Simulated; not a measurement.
H$_{2}$Si$_{9}$:
```yaml
crystal:
  lattice:
    - [3.87242, 0.00000, 0.00000]
    - [0.00000, 5.47084, 0.00000]
    - [0.00000, 0.00000, 62.00000]
  atoms:
    - { symbol: Si, position: [0.75000, 0.87740, 0.37562] }
    - { symbol: Si, position: [0.25000, 0.12260, 0.37562] }
    - { symbol: Si, position: [0.25000, 0.37524, 0.40651] }
    - { symbol: Si, position: [0.75000, 0.62476, 0.40651] }
    - { symbol: Si, position: [0.75000, 0.87509, 0.43765] }
    - { symbol: Si, position: [0.25000, 0.12491, 0.43765] }
    - { symbol: Si, position: [0.25000, 0.37507, 0.46882] }
    - { symbol: Si, position: [0.75000, 0.62493, 0.46882] }
    - { symbol: Si, position: [0.75000, 0.87509, 0.50000] }
    - { symbol: Si, position: [0.25000, 0.12491, 0.50000] }
    - { symbol: Si, position: [0.25000, 0.37507, 0.53118] }
    - { symbol: Si, position: [0.75000, 0.62493, 0.53118] }
    - { symbol: Si, position: [0.75000, 0.87509, 0.56235] }
    - { symbol: Si, position: [0.25000, 0.12491, 0.56235] }
    - { symbol: Si, position: [0.25000, 0.37524, 0.59349] }
    - { symbol: Si, position: [0.75000, 0.62476, 0.59349] }
    - { symbol: Si, position: [0.75000, 0.87740, 0.62438] }
    - { symbol: Si, position: [0.25000, 0.12260, 0.62438] }
    - { symbol: H, position: [0.75000, 0.71832, 0.35583] }
    - { symbol: H, position: [0.25000, 0.28168, 0.35583] }
    - { symbol: H, position: [0.75000, 0.71832, 0.64417] }
    - { symbol: H, position: [0.25000, 0.28168, 0.64417] }
```
The layer is periodic in x and y and isolated along z.

Relaxed with PBE. Special points in fractions of this cell's reciprocal vectors: Γ (0.000, 0.000, 0.000); X (0.500, 0.000, 0.000); S (0.500, 0.500, 0.000); Y (0.000, 0.500, 0.000).

**Question.** List the band energies nearest the valence-band maximum at these points for plane-wave PAW PBE.

**Answer.** In eV from the valence-band maximum; about four levels below and three above (degenerate sets whole), none deeper than 8.9 eV; points with the same levels are listed once.

```tsv
k	below	above
Γ	-0.39 -0.27 -0.13 0.00	0.86 1.10 1.29
X	-2.21 -2.21 -1.56 -1.56	1.00 1.00 1.03 1.03
S	-1.53 -1.53 -1.28 -1.28	1.90 1.90 2.65 2.65
Y	-1.22 -1.21 -1.21 -1.14	1.44 1.48 1.68 1.68
```

Space group Pmma (H-ended (110) sheet of 9 planes). The layer was typed in or built on a layer type; whether it exists free-standing was not checked. The cell was relaxed with PBE under the symmetry of its start; whether a distortion lowers the energy is not shown.

Potentials: the later of the program's two PAW sets.
